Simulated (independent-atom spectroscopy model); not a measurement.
## Electron backscattering and penetration of Yb₄Cl₆O

Material: Yb₄Cl₆O, density 6.451 g/cm³ (from a DFT-relaxed cell). Simulated by single-scattering Monte Carlo in a thick homogeneous target (6000 tracks per energy, so values carry statistical noise): Dirac partial-wave elastic cross sections of free atoms and continuous slowing down by the Joy-Luo formula, without straggling or secondary electrons. Tracks are followed down to 3 % of the beam energy or 100 eV, whichever is larger.

Input settings:

```yaml
task: "sem"
elements: ["Yb", "Cl", "O"]
counts: [4, 6, 1]
density: 6.451   # g/cm^3
beam_energy: [5, 30, 50]   # keV
tilt: 0   # deg
```

Beam tilt 0° from the normal.

```csv
beam (keV),backscatter coefficient,mean exit energy / beam energy,depth holding 99 % of tracks (nm),median deposition depth (nm),radius holding 90 % of exits (nm)
5,0.38,0.73,180,52,85
30,0.41,0.74,2900,840,1500
50,0.41,0.75,6600,1900,3600
```

Run: 2.5 s of CPU time on 1 thread of Intel(R) Xeon(R) Processor @ 2.60GHz (shared host), peak memory 0.87 GiB.
